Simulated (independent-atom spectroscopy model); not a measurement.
X-ray reflectivity of Pt / Si

Model calculation of the specular X-ray reflectivity by Parratt recursion with Névot-Croce roughness and Henke factors; no beam divergence or background; θ is the grazing angle of incidence, not 2θ. Photon energy 10000 eV; layers from the top.

| layer | density (g/cm³) | thickness (nm) | roughness of its top (nm) |
| --- | --- | --- | --- |
| Pt | 19.26 | 28.8 | 0.12 |
| Si | 2.33 | substrate | 0.26 |

| θ (°) | log₁₀ R |
| --- | --- |
| 0.08 | -0.01 |
| 0.11 | -0.02 |
| 0.14 | -0.02 |
| 0.17 | -0.03 |
| 0.2 | -0.03 |
| 0.23 | -0.04 |
| 0.26 | -0.05 |
| 0.29 | -0.05 |
| 0.32 | -0.07 |
| 0.35 | -0.08 |
| 0.38 | -0.10 |
| 0.41 | -0.15 |
| 0.44 | -0.32 |
| 0.47 | -0.59 |
| 0.5 | -1.06 |
| 0.53 | -0.93 |
| 0.56 | -1.31 |
| 0.59 | -1.47 |
| 0.62 | -1.26 |
| 0.65 | -1.86 |
| 0.68 | -1.78 |
| 0.71 | -1.53 |
| 0.74 | -2.02 |
| 0.77 | -2.29 |
| 0.8 | -1.79 |
| 0.83 | -1.99 |
| 0.86 | -2.85 |
| 0.89 | -2.18 |
| 0.92 | -2.03 |
| 0.95 | -2.54 |
| 0.98 | -2.90 |
| 1.01 | -2.27 |
| 1.04 | -2.33 |
| 1.07 | -3.08 |
| 1.1 | -2.85 |
| 1.13 | -2.43 |
| 1.16 | -2.63 |
| 1.19 | -3.52 |
| 1.22 | -2.89 |
| 1.25 | -2.60 |
| 1.28 | -2.90 |
| 1.31 | -3.78 |
| 1.34 | -2.98 |
| 1.37 | -2.78 |
| 1.4 | -3.14 |
| 1.43 | -3.91 |
| 1.46 | -3.10 |
| 1.49 | -2.95 |
| 1.52 | -3.35 |
| 1.55 | -4.00 |
| 1.58 | -3.22 |
| 1.61 | -3.10 |
| 1.64 | -3.54 |
| 1.67 | -4.09 |
| 1.7 | -3.35 |
| 1.73 | -3.25 |
| 1.76 | -3.70 |
| 1.79 | -4.19 |
| 1.82 | -3.47 |
| 1.85 | -3.38 |

The reflectivity stays below one half from 0.44° on. Away from its ends the grid shows 13 minima deeper than 0.02 in log₁₀ R, and log₁₀ R is -3.4 at 1.85°.
